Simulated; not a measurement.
With DFT-LDA with PAW potentials, Ti₂Cu in the MoSi2 or CaC2 type structure (I4/mmm) relaxes to a = 2.865 Å, c = 10.469 Å. Against the elements it lies at -0.11 eV/atom, with no fitted shifts.

Electronic character: metallic (no gap).

The bulk modulus is 147 GPa. The highest mode at Γ lies at 300 cm⁻¹.

The workflow started from a Materials Project entry (that database holds measured and hypothetical structures alike); the Crystallography Open Database copy checked does not list it. Whether it is the stable phase at ambient conditions was not checked. The LDA relaxation kept the symmetry of its start; its stability against distortions is not shown here. No spin polarisation was allowed. As this level gives no gap, phonon frequencies hold no LO–TO term and depend on the k-mesh and smearing (Fermi–Dirac, 0.1 eV here). Axis ratios of metals converge slowly with the k-mesh, so a and c are less sure than the volume. The references are the lowest solids computed at this level, not always the standard phases.

Potentials: the later of the program's two PAW sets.
